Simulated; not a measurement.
Starting cell, hypothetical Ga (diamond):

```
CELL_PARAMETERS angstrom
      0.00000     5.88432     5.88432
      2.94216     2.94216     5.88432
      2.94216     2.94216     0.00000
ATOMIC_POSITIONS crystal
  Ga 0.00000 0.75000 0.75000
  Ga 0.50000 0.75000 0.75000
  Ga 0.00000 0.50000 0.50000
  Ga 0.50000 0.50000 0.50000
```

A phonon eigenvector at X = (0.5, 0.5, 0.0) is frozen into this cell: atom i moves by Q times the vector below, so Q is the largest atomic displacement, in Å. The cell is held. It is one choice among 2 degenerate patterns. (q is in reciprocal vectors of the primitive cell; the cell shown is doubled to hold the pattern.)

| atom | x | y | z |
|---|---|---|---|
| Ga3 | 0.000 | 0.000 | -1.000 |
| Ga4 | 0.000 | 0.000 | 1.000 |

Atoms not listed stay in place.

The numbers are results of PBE (plane waves to 420 eV, PAW, scalar-relativistic), not measurements. k mesh 14×14×14 (Γ-centred), Fermi-Dirac smearing 0.05 eV. Energies are smeared free energies. Stress and pressure are positive under compression. With partly filled bands, energies and forces of such displacements shift with the k mesh and the smearing. Ga was placed on the diamond prototype; in this space group it isn't among the measured cells at hand, so it is a hypothetical phase, unless it forms under other conditions. Ga was relaxed with its symmetry unable to fall, and the result is a saddle, not a minimum: by DFPT, other modes are imaginary, at X too (25i cm⁻¹). ΔE is measured from the undisplaced structure.

```csv
Q (Å),ΔE (eV/cell),−dE/dQ from forces (eV/Å),P (GPa)
-0.280,0.204,1.373,1.4
-0.233,0.144,1.177,0.9
-0.187,0.094,0.972,0.6
-0.140,0.054,0.747,0.3
-0.093,0.024,0.511,0.1
-0.047,0.006,0.262,0.0
0.000,0.000,0.000,-0.1
0.047,0.006,-0.262,0.0
0.093,0.024,-0.511,0.1
0.140,0.054,-0.747,0.3
0.187,0.094,-0.972,0.6
0.233,0.144,-1.177,0.9
0.280,0.204,-1.373,1.4
```

Summary:

The energy at Q = 0.280 Å is 204 meV/cell. Space group of the distorted cell: P-4m2 (No. 115), lowered from Fd-3m. Symmetry of the curve: even: the same for both signs. Shape of the curve: a single well with its minimum at or next to zero displacement. Harmonic wavenumber from the curvature (finite differences): 105 cm⁻¹. Wavenumber by perturbation theory (DFPT, on another k mesh): 106 cm⁻¹.

(A displaced cell: forces are minus the slopes of the energy, force constants its curvatures, and phonons follow from these.)
